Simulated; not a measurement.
Ca₃PN: computed property card

Ca₃PN:
```cif
data_Ca3NP
_chemical_formula_sum 'Ca3 P1 N1'
_space_group_name_H-M_alt 'Pm-3m'
_space_group_IT_number 221
_space_group_name_Hall '-P 4 2 3'
_cell_length_a 4.69929
_cell_length_b 4.69929
_cell_length_c 4.69929
_cell_angle_alpha 90.000
_cell_angle_beta 90.000
_cell_angle_gamma 90.000
loop_
_atom_site_label
_atom_site_type_symbol
_atom_site_symmetry_multiplicity
_atom_site_Wyckoff_symbol
_atom_site_fract_x
_atom_site_fract_y
_atom_site_fract_z
_atom_site_occupancy
Ca1 Ca 3 c 0.00000 0.50000 0.50000 1
P1 P 1 a 0.00000 0.00000 0.00000 1
N1 N 1 b 0.50000 0.50000 0.50000 1
```

Space group Pm-3m (No. 221), anti-perovskite; conventional cell a = b = c = 4.699 Å, α = β = γ = 90.00°.

Method: r²SCAN (plane waves, PAW). Structure relaxed to zero pressure with the same functional. Other levels are named where they apply.

### Cell and energy

```yaml
volume_per_atom: 20.76 Å³
density: 2.64 g/cm³
Formation energy from the elements (no fitted shifts): -1.22 eV/atom
```

### Electronic structure

```yaml
band_gap: 1.14 eV (direct)
valence_band_maximum: at Γ
conduction_band_minimum: at Γ
Electron effective mass, band 1 of 2 at the edge: 0.85 along [100], 0.46 along [110], 0.31 along [111] (mₑ)
Electron effective mass, band 2 of 2 at the edge: 0.19 along [100], 0.24 along [110], 0.31 along [111] (mₑ)
Hole effective mass, band 1 of 3 at the edge: 0.49 along [100], 0.49 along [110], 0.46 along [111] (mₑ)
Hole effective mass, band 2 of 3 at the edge: 0.49 along [100], 0.45 along [110], 0.46 along [111] (mₑ)
Hole effective mass, band 3 of 3 at the edge: 0.16 along [100], 0.16 along [110], 0.16 along [111] (mₑ)
HSE06 gap on the r²SCAN cell: 1.63 eV
```

### Mechanics

```yaml
Bulk modulus (Birch–Murnaghan fit): 686 kbar
Pressure derivative B′: 4.1
```

### Charges

```yaml
bader_charges: Ca +1.40, P -2.15, N -2.05 e
```

The first step of the workflow began from a Materials Project structure, measured or hypothetical; the Crystallography Open Database files this formula in space group No. 221, but the cells were not matched. Its standing as an ambient phase is unchecked. The r²SCAN relaxation kept the symmetry of its start; its stability against distortions is not shown here. The references are the lowest solids computed at this level, not always the standard phases (solids in place of the gases).

Potentials: the later of the program's two PAW sets.
